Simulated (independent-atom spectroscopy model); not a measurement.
k-ratios are calculated against notional pure-element standards by Monte Carlo with 8000 tracks; absorption is included, secondary fluorescence is not, and H to Be give no line.

Task: At 10 keV and take-off angle 52.5° a compound of density 2.321 g/cm³ gives the k-ratios Na Kα 0.184, Sc Kα 0.126, Cl Kα 0.638. It holds only these elements. What is its simplest formula?

Result: The composition follows by iterating the matrix correction: Na₃ScCl₆, with mass fractions Na 21.1 %, Sc 13.8 %, Cl 65.1 %. The matrix corrections, mass fraction over k-ratio, are Na 1.15, Sc 1.09, Cl 1.02; the escaping fractions of the generated X-rays are Na 0.76, Sc 0.96, Cl 0.97.

Run: 0.41 s of CPU time on 1 thread of Intel(R) Xeon(R) Processor @ 2.60GHz (shared host), peak memory 0.87 GiB. The time includes the standards where they had not yet been cached.
